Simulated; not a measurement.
The cell whose phonons are given is a generated cell of WC: the first start was made by placing the elements on the sites of a structure type, and the end was not matched to a known phase here, so it may be hypothetical. Known forms of WC include space group No. 187.

Phonons of a relaxed structure of WC by density-functional perturbation theory (low response-accuracy setting, no LO–TO term) at Γ and zone-boundary points with q components 0 or ½ of the primitive reciprocal vectors. Calculation: PBE (plane waves to 420 eV, PAW, scalar-relativistic). Γ-centred k-mesh 14×14×4, Fermi–Dirac smearing 0.05 eV. The values are rounded to 5 cm⁻¹; in metals and narrow-gap cells they move by 10 % and more with mesh and smearing.

```xyz
8
Lattice="2.9870 0.0000 0.0000 -1.4935 2.5868 0.0000 0.0000 0.0000 10.9560" Properties=species:S:1:pos:R:3 pbc="T T T"
W      0.0000     1.7245     1.3332
W      1.4935     0.8623     6.8112
W      1.4935     0.8623     9.6228
W      0.0000     1.7245     4.1448
C      0.0000     0.0000     0.0000
C      0.0000     0.0000     5.4780
C      0.0000     1.7245     8.2170
C      1.4935     0.8623     2.7390
```

Space group P6₃/mmc (No. 194), AFLOW prototype AB_hP8_194_ad_f (B_i, as in TiAs).

Are there soft modes? Where, and how strong?

No clear one. The doubtful case is M: its lowest mode lies at about 5i cm⁻¹, so close to zero that its sign is not settled at this accuracy. It is within the threshold of 15i cm⁻¹ used here, so it is no clear instability, but stability at M is not shown either. Γ, A and L show no imaginary modes; wavevectors other than these four were not sampled.

Give the phonon wavenumbers.


| q | wavenumbers (cm⁻¹; i marks imaginary) |
|---|---|
| Γ | 0 (×3), 65 (×2), 105 (×2), 125 (×2), 140, 175, 235, 430 (×2), 465, 470 (×2), 535 (×2), 575 (×3), 655, 705 |
| M (½, 0, 0) | 5i, 65, 75, 90, 95, 105, 115, 120, 125, 130, 170, 175, 500, 510, 515, 565 (×2), 580, 595, 610, 635, 640, 670, 690 |
| A (0, 0, ½) | 50 (×4), 80 (×2), 115 (×4), 215 (×2), 430 (×4), 520 (×2), 560 (×4), 680 (×2) |
| L (½, 0, ½) | 55 (×2), 85 (×2), 110 (×2), 120 (×2), 125 (×2), 170 (×2), 505 (×2), 540 (×2), 575 (×2), 590 (×2), 645 (×2), 680 (×2) |

The calculation was run without spin polarisation.
